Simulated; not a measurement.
MoPt₂:
```
CELL_PARAMETERS angstrom
     -1.38921     1.98737     4.18041
      1.38921    -1.98737     4.18041
      1.38921     1.98737    -4.18041
ATOMIC_POSITIONS crystal
  Mo 0.00000 0.00000 0.00000
  Pt 0.66318 0.66318 0.00000
  Pt 0.33682 0.33682 0.00000
```

Relaxed with PBE. Special points in fractions of this cell's reciprocal vectors: Γ (0.000, 0.000, 0.000); X (0.500, 0.500, -0.500); F2 (0.278, 0.722, -0.278); Σ0 (-0.278, 0.278, 0.278); Y0 (0.307, -0.307, 0.307); U0 (0.693, 0.307, -0.307); R (0.000, 0.500, 0.000); W (0.250, 0.250, 0.250); S (0.500, 0.000, 0.000); T (0.000, 0.000, 0.500).

List the band energies nearest the Fermi level at these points for plane-wave PAW PBE.

In eV from the Fermi level; about four levels below and three above (degenerate sets whole), none deeper than 8.9 eV; points with the same levels are listed once.

```json
[
 {"k": "Γ", "below": "-2.01 -2.01 -1.13 -0.79", "above": "0.96 1.89 4.13"},
 {"k": "X", "below": "-2.05 -1.96 -1.68 -0.81", "above": "1.48 1.55 1.74"},
 {"k": "F2", "below": "-2.21 -1.73 -1.44 -0.51", "above": "0.35 0.48 0.83"},
 {"k": "Y0", "below": "-1.66 -1.50 -1.49 -0.96", "above": "0.56 0.93 1.48"},
 {"k": "R", "below": "-4.66 -3.42 -1.89 -1.48", "above": "0.07 0.54 0.60"},
 {"k": "W", "below": "-2.82 -2.37 -1.47 -1.36", "above": "0.12 0.83 2.78"},
 {"k": "S", "below": "-2.03 -1.42 -0.94 -0.19", "above": "0.80 1.28 1.69"},
 {"k": "T", "below": "-2.46 -0.50 -0.47 -0.18", "above": "0.52 1.00 2.66"}
]
```

Space group Immm. The first step of the workflow began from a Materials Project structure, measured or hypothetical; the Crystallography Open Database files this formula in space group No. 71, but the cells were not matched. Its standing as an ambient phase is unchecked. The PBE relaxation kept the symmetry of its start; its stability against distortions is not shown here. No spin polarisation was allowed. Scalar-relativistic: spin–orbit coupling is off unless named, which matters more the heavier the elements.

Potentials: the later of the program's two PAW sets.
